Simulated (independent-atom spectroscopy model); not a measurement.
Peak areas are calculated for a homogeneous solid (computed cross sections, dipole angular factors, TPP-2M paths, tabulated binding energies of the elements, no chemical shifts). The TPP-2M gap parameter is set to 0, which shortens the paths if the solid is an insulator. Listed are full shells bound by more than 14 eV, with kinetic energy above 150 eV and area above 1 % of the strongest (a doublet is listed only if both partners pass the cuts on binding and kinetic energy, and then whole if its stronger partner passes 1 %); Auger lines and the 2s levels of N, O and F are left out, and shallow levels are bands in real solids. Conditions: photon energy 1253.6 eV, 54.7° between source and analyser; density 6.908 g/cm³.

Q: Every element of the compound shows at least one peak. Which elements are present, and in what ratio?

| binding energy (eV) | relative intensity |
| --- | --- |
| 18.7 | 64.9 |
| 37.2 | 20.6 |
| 66.3 | 9.8 |
| 100.0 | 100.0 |
| 103.5 | 51.6 |
| 159.5 | 47.7 |
| 512.1 | 92.2 |
| 519.8 | 47.1 |
| 626.7 | 40.1 |

In this model the signal per atom, relative to the largest, is 0.434 for the peak at 100.0, 1.00 for the peak at 512.1.

A: V₂Ga₅. Assignments: 18.7 Ga 3d, 37.2 V 3p, 66.3 V 3s, 100.0 Ga 3p3/2, 103.5 Ga 3p1/2, 159.5 Ga 3s, 512.1 V 2p3/2, 519.8 V 2p1/2, 626.7 V 2s. Intensity over signal per atom gives Ga 100.0/0.434 ≈ 230, V 92.2/1.00 ≈ 92, in the ratio 5 : 2.
